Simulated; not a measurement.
**InPt₃C: computed property card**

InPt$_{3}$C:
```xyz
5
Lattice="4.2503 0.0000 0.0000 0.0000 4.2503 0.0000 0.0000 0.0000 4.2503" Properties=species:S:1:pos:R:3 pbc="T T T"
In     0.0000     0.0000     0.0000
Pt     0.0000     2.1251     2.1251
Pt     2.1251     0.0000     2.1251
Pt     2.1251     2.1251     0.0000
C      2.1251     2.1251     2.1251
```

Space group Pm-3m (No. 221), anti-perovskite; conventional cell a = b = c = 4.2503 Å, α = β = γ = 90.00°.

Method: PBE in a plane-wave PAW code. The cell and atoms are relaxed at this level. Other levels are named where they apply.

**Cell and energy**

* **Volume per atom**: 15.36 Å³
* **Density**: 15.40 g/cm³
* **Formation energy from the elements (no fitted shifts)**: 0.25 eV/atom

**Electronic structure**

- Electronic character: metallic (no gap)
- Density of states at the Fermi level: 0.61 states/eV per atom (mean over ±0.08 eV)
- Gap with spin–orbit coupling: none (metallic)

**Mechanics**

- Bulk modulus (Birch–Murnaghan fit): 194 GPa
- Pressure derivative B′: 5.1

The start of the workflow was typed in or built on a structure type; neither database checked (COD, Materials Project) lists it. Whether it is the stable phase at ambient conditions was not checked. The PBE relaxation kept the symmetry of its start; its stability against distortions is not shown here. No spin polarisation was allowed. Its formation energy is positive at this level, so the cell may be metastable or incomplete. The references are the lowest solids computed at this level, not always the standard phases. Scalar-relativistic: spin–orbit coupling is off unless named, which matters more the heavier the elements.

Potentials: the earlier of the program's two PAW sets.
